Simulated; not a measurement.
GaSb:
```xyz
2
Lattice="3.9033 0.0000 0.0000 -1.9516 3.3803 0.0000 0.0000 0.0000 3.6015" Properties=species:S:1:pos:R:3 pbc="T T T"
Ga     0.0000     0.0000     0.0000
Sb     1.9516     1.1268     1.8007
```

Relaxed with PBEsol. Special points in fractions of this cell's reciprocal vectors: Γ (0.000, 0.000, 0.000); M (0.500, 0.000, 0.000); K (0.333, 0.333, 0.000); A (0.000, 0.000, 0.500); L (0.500, 0.000, 0.500); H (0.333, 0.333, 0.500).

### Question
List the band energies nearest the Fermi level at these points for plane-wave PAW PBEsol.

### Answer
In eV from the Fermi level; about four levels below and three above (degenerate sets whole), none deeper than 8.9 eV; points with the same levels are listed once.

```csv
k,below,above
Γ,-0.87 -0.72,0.06 0.06 3.93 3.93
M,-7.27 -1.92,0.34 1.45 4.41
K,-7.22 -4.51,2.02 3.97 4.24
A,-7.99,1.91 1.91 3.79
L,-8.20 -5.53 -4.28 -3.69,0.51 2.30 3.66
H,-4.28 -3.99 -2.00 -0.50,8.15 8.91 10.22
```

Space group P-6m2. A made-up cell: these elements were put on the sites of a structure type; neither database checked (COD, Materials Project) lists it. It is not the phase usual at ambient conditions (space group No. 216). The PBEsol relaxation kept the symmetry of its start; whether a distortion lowers the energy is not shown. Scalar-relativistic: spin–orbit coupling is off unless named, which matters more the heavier the elements.

Potentials: the earlier of the program's two PAW sets. The files were generated under PBE; for other functionals the program regenerates the frozen cores, and for LDA and PBEsol the local potential too.
